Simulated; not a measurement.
TiPbO3 (tetragonal-perovskite type, space group P4mm)

```
TiPbO3
1.0
    3.83878     0.00000     0.00000
    0.00000     3.83878     0.00000
    0.00000     0.00000     4.78233
Ti Pb O
1 1 3
Direct
  0.50000   0.50000   0.48112
  0.00000   0.00000   0.04010
  0.50000   0.50000   0.84495
  0.50000   0.00000   0.36991
  0.00000   0.50000   0.36991
```

In each cell atom 4 (O, nearest neighbour Ti at 1.992 Å; its periodic images, 3.8 Å or more away, move with it) moves by s·(1.000, 0.000, 0.000) (along Cartesian x), the rest being held.

Method: PBE (plane waves to 420 eV, PAW, scalar-relativistic). k mesh 7×7×6 (Γ-centred), Fermi-Dirac smearing 0.05 eV. F∥ is the force on the atom along that direction. Spin-orbit coupling is left out, though Pb is heavy. TiPbO3 is run without spin polarisation. TiPbO3 was relaxed with its symmetry unable to fall.

| s (Å) | F∥ (eV/Å) |
|---|---|
| -0.600 | 4.781 |
| -0.480 | 3.521 |
| -0.360 | 2.447 |
| -0.240 | 1.533 |
| -0.120 | 0.735 |
| 0.000 | 0.000 |
| 0.120 | -0.735 |
| 0.240 | -1.533 |
| 0.360 | -2.447 |
| 0.480 | -3.521 |
| 0.600 | -4.781 |

What is the force constant k = d²E/ds² of this move at s = 0?

6.04 eV/Å². The forces along the line at the two nearest points give (0.735 − (-0.735)) / (2·0.120) = 6.12 eV/Å²; the next pair corrects for the finite step.

(For displaced atoms, the force is minus the slope of the energy, and its curvature is a force constant, which sets phonon frequencies.)
